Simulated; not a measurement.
Given:

Gd₃InN:
```xyz
5
Lattice="4.8758 0.0000 0.0000 0.0000 4.8758 0.0000 0.0000 0.0000 4.8758" Properties=species:S:1:pos:R:3 pbc="T T T"
Gd     2.4379     2.4379     0.0000
Gd     0.0000     2.4379     2.4379
Gd     2.4379     0.0000     2.4379
N      2.4379     2.4379     2.4379
In     0.0000     0.0000     0.0000
```
The run is spin-polarised, in the one order tried: ferromagnetic.

This is the r²SCAN-relaxed structure.

All from DFT-r²SCAN with PAW potentials, unless another level is named. Estimate the Bader charges.

Gd +1.35, N -1.92, In -2.11 e.

Space group Pm-3m (anti-perovskite). The workflow started from an entry of the Crystallography Open Database (COD). Whether it is the stable phase at ambient conditions was not checked. The r²SCAN relaxation kept the symmetry of its start; its stability against distortions is not shown here. Magnetic state: ferromagnetic, the only order run, not a proven ground state. The 4f shell is in the valence, and the state reached may lie above the lowest one. Other orbital occupations within this spin state were not tried. No Hubbard U is applied. Spin–orbit coupling is left out wherever it is not named.

Potentials: the later of the program's two PAW sets.
